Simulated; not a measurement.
The relaxed structure here is a generated cell of WC: the first start was made by placing the elements on the sites of a structure type, and the end was not matched to a known phase here, so it may be hypothetical. Known forms of WC include space group No. 187.

A relaxed structure of WC. Space group Pm-3m (No. 221), CsCl type. Calculation: PBEsol (plane waves to 420 eV, PAW, scalar-relativistic).

```cif
data_CW
_chemical_formula_sum 'W1 C1'
_space_group_name_H-M_alt 'P 1'
_space_group_IT_number 1
_cell_length_a 2.70280
_cell_length_b 2.70280
_cell_length_c 2.70280
_cell_angle_alpha 90.000
_cell_angle_beta 90.000
_cell_angle_gamma 90.000
loop_
_space_group_symop_operation_xyz
  'x, y, z'
loop_
_atom_site_label
_atom_site_type_symbol
_atom_site_fract_x
_atom_site_fract_y
_atom_site_fract_z
_atom_site_occupancy
W1 W 0.00000 0.00000 0.00000 1
C1 C 0.50000 0.50000 0.50000 1
```

```yaml
volume_per_atom: 9.87 Å³
density: 16.47 g/cm³
band_gap: no gap (metallic)
Density of states at the Fermi level: about 0.33 states/eV/atom (0.05 eV Fermi–Dirac broadening, 17×17×17 k-mesh)
shortest_distances: C–W 2.34 Å; W–W 2.70 Å; C–C 2.70 Å
k-mesh: 17×17×17
```

Band energies at high-symmetry points (eV from the Fermi level; labels of this space group; no spin-orbit coupling), from −5 eV up to 2.6 eV:

| point | energies |
|---|---|
| Γ | 0.01 0.01 0.01 |
| X | -4.22 -3.57 -3.57 |
| M | -4.61 -4.61 -4.31 -0.13 -0.13 1.17 |
| R | – |

No spin polarisation in the result.

The run could not lose the symmetry of its start: the end is stationary, and may be a saddle point rather than a minimum.
